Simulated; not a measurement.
# ThSi3 in the AuCu3-type structure

The computed numbers are results of PBE, scalar-relativistic (no spin polarisation) in a plane-wave PAW code at 420 eV, 8×8×8 k-mesh, Gaussian smearing of 0.05 eV; PAW files: the program's generated set soft_2.

```
CELL_PARAMETERS angstrom
4.25072 0.00000 0.00000
0.00000 4.25072 0.00000
0.00000 0.00000 4.25072
ATOMIC_POSITIONS crystal
Th 0.00000 0.00000 0.00000
Si 0.00000 0.50000 0.50000
Si 0.50000 0.50000 0.00000
Si 0.50000 0.00000 0.50000
```

The structure was built from a prototype; whether the compound forms in it isn't claimed.

Q: Which orbitals carry the states at the Fermi level, and how many states are there?

A: Within 0.1 eV of it: Si 3p 53 %, Th 5f 26 %, Th 6d 12 % (shares among the projected shells). The density of states at the Fermi level is about 2.4 states/eV per cell, averaged over 0.3 eV.

Density of states (tetrahedra, averaged over 0.5 eV; states/eV per cell of 4 atoms; energy in eV from the Fermi level; projections on Löwdin-orthogonalised atomic orbitals, summed over sites):

```csv
E,total,Th 5f,Si 3p,Th 6d,Si 3s,Th 7s
-7.60,1.3,0.0,0.2,0.2,0.7,0.1
-7.10,2.2,0.0,0.4,0.4,1.3,0.1
-6.60,1.7,0.0,0.3,0.3,1.0,0.0
-6.10,1.3,0.0,0.2,0.3,0.8,0.0
-5.60,0.8,0.0,0.1,0.2,0.5,0.0
-5.10,0.3,0.0,0.1,0.0,0.1,0.0
-4.60,0.6,0.0,0.4,0.1,0.1,0.0
-4.10,1.4,0.0,0.9,0.2,0.1,0.1
-3.60,1.8,0.0,1.2,0.4,0.1,0.1
-3.10,3.2,0.1,1.9,0.9,0.1,0.0
-2.60,2.1,0.1,1.3,0.6,0.1,0.0
-2.10,3.3,0.2,2.0,0.8,0.2,0.0
-1.60,2.0,0.2,1.1,0.4,0.2,0.0
-1.10,1.7,0.2,1.0,0.3,0.2,0.0
-0.60,2.2,0.4,1.2,0.3,0.2,0.0
-0.10,2.4,0.6,1.2,0.3,0.2,0.0
0.40,2.1,0.6,1.0,0.2,0.2,0.0
0.90,1.9,0.6,0.9,0.2,0.1,0.0
1.40,1.9,0.7,0.7,0.3,0.1,0.0
1.90,3.0,1.1,0.8,0.7,0.1,0.0
2.40,6.0,3.3,0.8,1.2,0.2,0.1
2.90,8.3,6.2,0.6,0.8,0.2,0.1
3.40,4.8,2.8,0.7,0.7,0.2,0.3
3.90,8.3,5.0,1.5,1.0,0.5,0.1
4.40,5.2,2.2,1.0,1.1,0.5,0.1
4.90,5.1,1.4,1.9,0.9,0.4,0.1
```

These numbers lack spin–orbit coupling.

Timing: a run of the PBE single point behind this (4 atoms in its input) took 20 s on 2 threads of Arm Neoverse N1. The command was `dft run input.yaml --threads 2 --pin off --max-ram 3072MiB --backend cpu --events-out ev --progress --plain --runs-dir out`. The host was shared with other jobs. The program was a development build.
